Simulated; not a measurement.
**Ac2Si in the antifluorite structure**

Computed with an electronic-structure code (plane waves, PAW, 600 eV cutoff): PBEsol, scalar-relativistic, no spin polarisation, Γ-centred 8×8×8 mesh, 0.05 eV Gaussian smearing. The datasets are the program's generated set soft_2.

```
Ac Si
1.0
     0.00000    3.71527    3.71527
     3.71527    0.00000    3.71527
     3.71527    3.71527    0.00000
Ac Si
2 1
Direct
  0.25000 0.25000 0.25000
  0.75000 0.75000 0.75000
  0.00000 0.00000 0.00000
```

The cell came from substitution into a structure type; whether the compound takes it is for experiment to say.

The run above is the reference. The same cell was run again with other input settings; several of them aren't fit for production, so the rows show the settings' effect and aren't properties of the material.

```tsv
keys changed	outcome	ΔE (meV/atom)	P (GPa)	gap on the mesh (eV)	cell moment (μB)	largest force component (eV/Å)	SCF iterations	rough core-seconds	new warnings
none (reference)	converged	0.0	-0.1	metal	–	0.000	–	–	–
hamiltonian.xc: "pbesol" → "rpbe"; scf.mixing.algorithm: "anderson"; scf.mixing.beta: 0.2; basis.ecutwfc: 600 → "58.8 Ry"	converged	–	3.3	metal	–	0.000	11	18	–
scf.mixing.algorithm: "msr1"; scf.mixing.beta: 0.1; scf.n_extra_bands: 8	converged	0.0	-0.1	metal	–	0.000	7	18	–
scf.initial_density.chi_scale: 0.1	converged	0.0	-0.1	metal	–	0.000	7	11	–
```

These changes also left energy (to 0.1 meV/atom), pressure, gap, moment and forces as in the reference: scf.mixing.preconditioner: "ldos" | crystal.symmetry: {"detect": false} | scf.convergence.dr2_threshold: 1e-06.

ΔE is the energy with the smearing extrapolated to zero. It is left out where the change alters the Hamiltonian or the spin treatment. The varied runs start from atomic densities (corrected by the program's trained start where that serves), with the default search for lower states unless a row changes it.

(1) What happens with these changes: scf.occupations.method: "gaussian" → "cold"; scf.occupations.width: 0.05 → 0.15; hamiltonian.hubbard: {"sites": [{"species": "Ac", "l": "f", "u_eff": 1.0}], "double_counting": "fll"}?

(2) What happens with these changes: hamiltonian.dispersion: "d3bjatm"; scf.occupations.method: "gaussian" → "fermi_dirac"; scf.occupations.width: 0.05 → 0.01?

Answers:

(1) outcome converged, P (GPa) 0.7, gap on the mesh (eV) metal, largest force component (eV/Å) 0.000, SCF iterations 7, rough core-seconds 14, new warnings filled band counts differ across k points.

(2) outcome converged, P (GPa) -5.3, gap on the mesh (eV) metal, largest force component (eV/Å) 0.000, SCF iterations 8, rough core-seconds 12.

Changing scf.initial_density.chi_scale only steers the path to self-consistency, so the energy stays within 0.5 meV/atom.

Changing scf.mixing.preconditioner only steers the path to self-consistency, so the energy stays within 0.5 meV/atom.

The pair part of a dispersion correction pulls inward (a three-body part mostly pushes out), and in metals and ionic crystals with large ions it often overbinds.

1 further run (cut off, refused for memory, with changed atoms or starts, or in doubt) is left out.

Of the reference: These numbers lack spin–orbit coupling.
